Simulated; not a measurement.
Input:

Ga₃Mo:
```cif
data_Ga6Mo2
_chemical_formula_sum 'Ga6 Mo2'
_space_group_name_H-M_alt 'I4/mmm'
_space_group_IT_number 139
_space_group_name_Hall '-I 4 2'
_cell_length_a 3.74416
_cell_length_b 3.74416
_cell_length_c 8.44185
_cell_angle_alpha 90.000
_cell_angle_beta 90.000
_cell_angle_gamma 90.000
loop_
_atom_site_label
_atom_site_type_symbol
_atom_site_symmetry_multiplicity
_atom_site_Wyckoff_symbol
_atom_site_fract_x
_atom_site_fract_y
_atom_site_fract_z
_atom_site_occupancy
Ga1 Ga 2 b 0.00000 0.00000 0.50000 1
Ga2 Ga 4 d 0.00000 0.50000 0.25000 1
Mo1 Mo 2 a 0.00000 0.00000 0.00000 1
```
(The calculation used a cell of 4 atoms; values per cell refer to that cell.)

This is the PBEsol-relaxed structure.

**Question.** All from PBEsol (plane waves, PAW), unless another level is named. Give the bulk modulus (Birch–Murnaghan fit).

**Answer.** 147 GPa.

**Question.** What about the highest zone-centre frequency?

**Answer.** 6.74 THz.

A made-up cell: these elements were put on the sites of a structure type; neither database checked (COD, Materials Project) lists it. Whether it is the stable phase at ambient conditions was not checked. The cell was relaxed with PBEsol under the symmetry of its start; whether a distortion lowers the energy is not shown. No spin polarisation was allowed. As this level gives no gap, phonon frequencies hold no LO–TO term and depend on the k-mesh and smearing (Fermi–Dirac, 0.1 eV here).

Potentials: the earlier of the program's two PAW sets. The files were generated under PBE; for other functionals the program regenerates the frozen cores, and for LDA and PBEsol the local potential too.
